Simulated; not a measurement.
A run. Input:

Input:
```yaml
crystal:
  lattice:
    - [4.2047643964, 0.0, 0.0]
    - [0.0, 4.2047643964, 0.0]
    - [0.0, 0.0, 4.2047643964]
  atoms:
    - { symbol: Cs, position: [0.0, 0.0, 0.0] }
    - { symbol: Cl, position: [0.5, 0.5, 0.5] }
kpoints:
  mp_grid: { grid: [7, 7, 7] }
basis: { xc_grid: 2 }
hamiltonian:
  xc: pbe
  pseudopotentials: { kind: paw }
scf:
  occupations: { method: gaussian, width: 0.01 }
relax:
  f_tol: 0.01
  max_steps: 60
  cell: { stress_tol: 0.004 }
output: { eigenvalues: true }
```

Output (shortened):

```
Pseudopotential: Cs, paw, valence charge 9
Pseudopotential: Cl, paw, valence charge 7
Functional definition: PBE
Crystal: 2 atoms, lattice volume = 74.340 Å³
Basis set: ecut = 420 eV, 1419 PW (Γ), exchange–correlation on 60×60×60 points (8 copies of the dense FFT grid, shifted against one another)
Bands: 12, of which v1, the nominal top of the filled ones, is band 8 counted from 1 (7 counted from 0)
Symmetry: 48 space group operations
Space group: Pm-3m (ITA 221), of the structure as read, at distance tolerance 4.2e-5 Å
k-points: 20 of 343
SCF iter   1: F=—  HF=-6754.133553 eV  |F-HF|=—  |Δ(HF+E_count)|=         —  Δρ=2.64e-4  dr2=6.21e-5  ethr=1.77e-3  ⟨swp⟩=8.1  Hψ=1710  notcnv=0
preconditioner: auto → none
SCF iter   2: F=—  HF=-6754.133950 eV  |F-HF|=—  |Δ(HF+E_count)|=   3.96e-4  Δρ=1.59e-4  dr2=2.32e-5  ethr=3.88e-7  ⟨swp⟩=3.1  Hψ=757  notcnv=0
SCF iter   3: F=—  HF=-6754.134034 eV  |F-HF|=—  |Δ(HF+E_count)|=   8.50e-5  Δρ=1.42e-4  dr2=2.45e-5  ethr=1.45e-7  ⟨swp⟩=2.0  Hψ=460  notcnv=0
SCF iter   4: F=—  HF=-6754.134025 eV  |F-HF|=—  |Δ(HF+E_count)|=   9.04e-6  Δρ=3.04e-5  dr2=6.67e-7  ethr=1.45e-7  ⟨swp⟩=2.0  Hψ=304  notcnv=0
SCF iter   5: F=—  HF=-6754.134027 eV  |F-HF|=—  |Δ(HF+E_count)|=   1.07e-6  Δρ=9.39e-6  dr2=1.31e-7  ethr=4.17e-9  ⟨swp⟩=2.0  Hψ=380  notcnv=0
SCF iter   6: F=-6754.134026 eV  HF=-6754.134026 eV  |F-HF|=5.33e-9  |Δ(HF+E_count)|=   1.06e-8  Δρ=2.39e-6  dr2=8.90e-9  ethr=6.25e-10  ⟨swp⟩=4.2  Hψ=815  notcnv=0
SCF 1 converged in 6 iterations: F = -6754.134026 eV  dr2 = 8.90e-9
relax step   1: F+E_penalty+E_count = -6754.13402649 eV  Δ(F+E_penalty+E_count) = +0.000e0 eV  max|allowed force component| = 0.0 eV/Å  Δτ_max = 0.0000 Å  P = +0.014 GPa  Ω = 74.340 Å³  (6 SCF iters, dr2 threshold 1.00e-7 eV, accepted)
Crystal: 2 atoms, lattice volume = 74.367 Å³
iter 1 solved again at ethr=7.46e-10 eV; its pass at ethr=3.10e-3 eV (dr2=1.19e-7 eV) is discarded
SCF iter   1: F=—  HF=-6754.134031 eV  |F-HF|=—  |Δ(HF+E_count)|=         —  Δρ=7.15e-6  dr2=9.04e-8  ethr=7.46e-10  ⟨swp⟩=2.2  Hψ=1830  notcnv=0
preconditioner: auto → none
SCF iter   2: F=—  HF=-6754.134028 eV  |F-HF|=—  |Δ(HF+E_count)|=   2.42e-6  Δρ=4.30e-6  dr2=1.20e-8  ethr=5.65e-10  ⟨swp⟩=2.0  Hψ=400  notcnv=0
SCF iter   3: F=—  HF=-6754.134028 eV  |F-HF|=—  |Δ(HF+E_count)|=   1.42e-9  Δρ=1.74e-6  dr2=1.72e-9  ethr=7.51e-11  ⟨swp⟩=2.0  Hψ=316  notcnv=0
SCF iter   4: F=-6754.134028 eV  HF=-6754.134028 eV  |F-HF|=4.00e-11  |Δ(HF+E_count)|=   2.44e-9  Δρ=1.73e-7  dr2=1.94e-11  ethr=2.98e-12  ⟨swp⟩=4.3  Hψ=793  notcnv=0
SCF 2 converged in 4 iterations: F = -6754.134028 eV  dr2 = 1.94e-11
relax step   2: F+E_penalty+E_count = -6754.13402824 eV  Δ(F+E_penalty+E_count) = -1.751e-6 eV  max|allowed force component| = 0.0 eV/Å  Δτ_max = 0.0000 Å  P = +0.009 GPa  Ω = 74.367 Å³  energy of the carried Pulay correction = -1.174e-7 eV  (4 SCF iters, dr2 …
Crystal: 2 atoms, lattice volume = 74.411 Å³
iter 1 solved again at ethr=3.02e-9 eV; its pass at ethr=3.10e-3 eV (dr2=4.83e-7 eV) is discarded
SCF iter   1: F=—  HF=-6754.134032 eV  |F-HF|=—  |Δ(HF+E_count)|=         —  Δρ=1.45e-5  dr2=3.96e-7  ethr=3.02e-9  ⟨swp⟩=2.1  Hψ=1822  notcnv=0
preconditioner: auto → none
SCF iter   2: F=—  HF=-6754.134029 eV  |F-HF|=—  |Δ(HF+E_count)|=   2.49e-6  Δρ=7.99e-6  dr2=4.19e-8  ethr=2.47e-9  ⟨swp⟩=2.0  Hψ=400  notcnv=0
SCF iter   3: F=—  HF=-6754.134029 eV  |F-HF|=—  |Δ(HF+E_count)|=   5.70e-9  Δρ=2.98e-6  dr2=5.35e-9  ethr=2.62e-10  ⟨swp⟩=2.0  Hψ=316  notcnv=0
SCF iter   4: F=-6754.134029 eV  HF=-6754.134029 eV  |F-HF|=5.55e-11  |Δ(HF+E_count)|=   1.97e-9  Δρ=2.10e-7  dr2=3.36e-11  ethr=1.15e-12  ⟨swp⟩=3.4  Hψ=1012  notcnv=0
SCF 3 converged in 4 iterations: F = -6754.134029 eV  dr2 = 3.36e-11
relax step   3: F+E_penalty+E_count = -6754.13402923 eV  Δ(F+E_penalty+E_count) = -9.940e-7 eV  max|allowed force component| = 0.0 eV/Å  Δτ_max = 0.0000 Å  P = +0.000 GPa  Ω = 74.411 Å³  energy of the carried Pulay correction = -3.103e-7 eV  (4 SCF iters, dr2 …
Crystal: 2 atoms, lattice volume = 74.411 Å³
iter 1 solved again at ethr=1.73e-6 eV; its pass at ethr=3.10e-3 eV (dr2=2.76e-4 eV) is discarded
SCF iter   1: F=—  HF=-6754.134034 eV  |F-HF|=—  |Δ(HF+E_count)|=         —  Δρ=1.61e-6  dr2=1.51e-9  ethr=1.73e-6  ⟨swp⟩=3.0  Hψ=2349  notcnv=0
preconditioner: auto → none
SCF iter   2: F=—  HF=-6754.134029 eV  |F-HF|=—  |Δ(HF+E_count)|=   4.88e-6  Δρ=1.14e-6  dr2=1.30e-9  ethr=9.47e-12  ⟨swp⟩=4.0  Hψ=632  notcnv=0
SCF iter   3: F=—  HF=-6754.134029 eV  |F-HF|=—  |Δ(HF+E_count)|=  8.34e-10  Δρ=5.98e-7  dr2=2.76e-10  ethr=8.12e-12  ⟨swp⟩=2.2  Hψ=335  notcnv=0
SCF iter   4: F=—  HF=-6754.134029 eV  |F-HF|=—  |Δ(HF+E_count)|=  5.68e-10  Δρ=3.63e-7  dr2=8.31e-11  ethr=1.73e-12  ⟨swp⟩=2.5  Hψ=366  notcnv=0
SCF iter   5: F=—  HF=-6754.134029 eV  |F-HF|=—  |Δ(HF+E_count)|=  4.82e-10  Δρ=8.36e-8  dr2=4.12e-12  ethr=5.19e-13 (applied; sched 1.00e-12)  ⟨swp⟩=2.0  Hψ=393  notcnv=0
SCF iter   6: F=—  HF=-6754.134029 eV  |F-HF|=—  |Δ(HF+E_count)|=  2.09e-11  Δρ=4.61e-8  dr2=1.28e-12  ethr=2.57e-14 (applied; sched 1.00e-12)  ⟨swp⟩=2.2  Hψ=357  notcnv=0
SCF iter   7: F=—  HF=-6754.134029 eV  |F-HF|=—  |Δ(HF+E_count)|=  5.46e-12  Δρ=2.75e-8  dr2=4.46e-13  ethr=8.00e-15 (applied; sched 1.00e-12)  ⟨swp⟩=2.2  Hψ=347  notcnv=0
SCF iter   8: F=—  HF=-6754.134029 eV  |F-HF|=—  |Δ(HF+E_count)|=  4.55e-12  Δρ=1.56e-8  dr2=1.39e-13  ethr=2.79e-15 (applied; sched 1.00e-12)  ⟨swp⟩=2.5  Hψ=384  notcnv=0
SCF iter   9: F=-6754.134029 eV  HF=-6754.134029 eV  |F-HF|=0.00e0  |Δ(HF+E_count)|=  9.09e-13  Δρ=6.70e-9  dr2=2.55e-14  ethr=1.00e-12  ⟨swp⟩=4.0  Hψ=793  notcnv=0
SCF 4 converged in 9 iterations: F = -6754.134029 eV  dr2 = 2.55e-14
relax step   4: F+E_penalty+E_count = -6754.13402938 eV  Δ(F+E_penalty+E_count) = -1.492e-7 eV  max|allowed force component| = 0.0 eV/Å  Δτ_max = 0.0000 Å  P = +0.000 GPa  Ω = 74.411 Å³  stress off target by 8.43e-5 GPa  SCF on the basis re-selected at this …
basis re-selected at this cell: Δ(F+E_penalty+E_count) = -1.492e-7 eV, ΔP = +0.000 GPa vs the last step
the relaxation is at rest under the 48 symmetry operations that the run kept from its start: a minimum is not shown …
SCF converged after 9 iterations
Free energy (F): -6754.134029 eV
Harris-Foulkes:  -6754.134029 eV  (|F-HF|=0.00e0)
Internal energy: -6754.134029 eV  (E = F + TS)
E sigma→0 (E₀):  -6754.134029 eV
Fermi energy:    5.024388 eV
--- Per-component energies (eV) ---
  E_band       = -62.278539
  E_kinetic    = 303.971189
  E_local      = -450.273788  (includes V_loc(G=0)·N_el)
  E_nonlocal   = 58.505093
  E_hartree    = 146.412178
  E_xc         = -282.415867
  E_vxc        = -249.723995  (∫ρ·V_xc dr)
  E_paw        = -5725.989952  (= ΣΔE_a)
  E_vpaw       = -17.581486  (= ΣTr[D̂ρ^β])
  E_aug_tail   = 0.000088  (compensation charges beyond the density's cutoff)
  E_ewald      = -804.342971
  E_smearing   =  0.000000  (= −TS)
  E_closure    = 0.000000  (closes the sum)
  Σ components = -6754.134029   (vs F -6754.134029, Δ=0.00e0)
  [band-id]    e_kinetic+e_local+e_nonlocal+2·e_hartree+e_vxc+e_vpaw+e_augmentation_tail = -62.278542   (vs E_band -62.278539, Δ=-2.85e-6)
--- Forces (eV/Å), atoms counted from 1 ---
  atom   1  Cs     0.00000000     0.00000000     0.00000000
  atom   2  Cl     0.00000000     0.00000000     0.00000000
  max |Σ_I F_I| component: 0.0 eV/Å
--- Stress (GPa, compression-positive) ---
        0.000084       0.000000       0.000000
        0.000000       0.000084       0.000000
        0.000000       0.000000       0.000084
  P = ⅓ Tr σ = 0.0001 GPa (0.001 kbar)
--- Band table (eV; the first three rows and the last of 20) ---
  k-point 0: bands = ["-16.9300", "-9.5781", "-3.4593", "-3.4593", "-3.4593", "2.5208", "2.5208", "2.5208", "7.5279", "7.9663", "7.9663", "12.3308"]
  k-point 1: bands = ["-16.9182", "-9.5822", "-3.5582", "-3.4386", "-3.4386", "2.2835", "2.4878", "2.4878", "7.9702", "8.0926", "8.4017", "12.1521"]
  k-point 2: bands = ["-16.8913", "-9.5928", "-3.7637", "-3.3911", "-3.3911", "1.8297", "2.4113", "2.4113", "8.4385", "8.9141", "9.5766", "11.8944"]
  k-point 19: bands = ["-16.7665", "-9.4426", "-3.9218", "-3.9056", "-3.9056", "1.6304", "1.6304", "1.7123", "10.3579", "10.7188", "10.7188", "12.2657"]
--- Relaxed structure (3 steps of the walk, 3 accepted, 1 SCFs on fresh bases) ---
  F+E_penalty+E_count = -6754.13402938 eV   max|allowed force component| = 0.0 eV/Å   (the final SCF, on the basis selected at the relaxed cell)
  cell:  # Å, volume = 74.4110 Å³
    - [4.206095633181186, 0.0, 0.0]
    - [0.0, 4.206095633181186, 0.0]
    - [0.0, 0.0, 4.206095633181186]
  atoms:
    - { symbol: Cs, position: [0.0, 0.0, 0.0] }
    - { symbol: Cl, position: [0.5, 0.5, 0.5] }
```

Cost: roughly 3 core-seconds on shared cores.

The cell was relaxed with PBE under the symmetry of its start. Scalar-relativistic: spin–orbit coupling is off unless named, which matters more the heavier the elements.

Potentials: the later of the program's two PAW sets.

The program is a plane-wave DFT code.
